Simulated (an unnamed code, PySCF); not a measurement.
# Br2Pb (SMILES [Br][Pb][Br]): values from several kinds of calculation

**Molecular properties.** Dipole moment: 4.63 D (CAM-B3LYP/def2-TZVPD, PySCF) [1]. Dipole moment: 4.94 D (HF/def2-TZVPD, PySCF) [2]. Dipole moment: 4.06 D (PBE/def2-TZVPD, PySCF) [2]. Dipole moment: 4.13 D (PBE/def2-TZVPD, PySCF) [1]. Highest occupied level: -9.06 eV (CAM-B3LYP/def2-TZVPD, PySCF) [1]. Highest occupied level: -10.15 eV (HF/def2-TZVPD, PySCF) [2]. Highest occupied level: -6.75 eV (PBE/def2-TZVPD, PySCF) [1]. Highest occupied level: -6.75 eV (PBE/def2-TZVPD, PySCF) [2]. Mean static polarisability: 92.6 bohr³ (CAM-B3LYP/def2-TZVPD, PySCF) [1]. Mean static polarisability: 87.9 bohr³ (HF/def2-TZVPD, PySCF) [2]. Mean static polarisability: 97.5 bohr³ (PBE/def2-TZVPD, PySCF) [1]. Mean static polarisability: 96.7 bohr³ (PBE/def2-TZVPD, PySCF) [2]. Orbital gap: 6.52 eV (CAM-B3LYP/def2-TZVPD, PySCF) [1]. Orbital gap: 9.41 eV (HF/def2-TZVPD, PySCF) [2]. Orbital gap: 2.78 eV (PBE/def2-TZVPD, PySCF) [1]. Orbital gap: 2.82 eV (PBE/def2-TZVPD, PySCF) [2]. Atomisation energy: 160.5 kcal/mol (CCSD(T)/CBS(def2-TZVPP,def2-QZVPP) + [CCSDT(Q) - CCSD(T)]/def2-TZVPP, the unnamed code) [3]. Atomisation energy De: 159.5 kcal/mol (RI-MP2/CBS(def2-TZVPPD,def2-QZVPPD)+[CCSD(T)-MP2]/def2-TZVPPD, the unnamed code) [4].

[1] gas phase, geometry B3LYP-D3(BJ)/def2-SVP. [2] gas phase, geometry r2SCAN-D4/def2-SVP. [3] electronic, to ground-state atoms. No spin-orbit coupling. [4] geometry B3LYP-D3(BJ)/def2-TZVP (unnamed code). Frozen core, no spin-orbit coupling.

Each value carries the errors of the level beside it; levels differ from row to row.
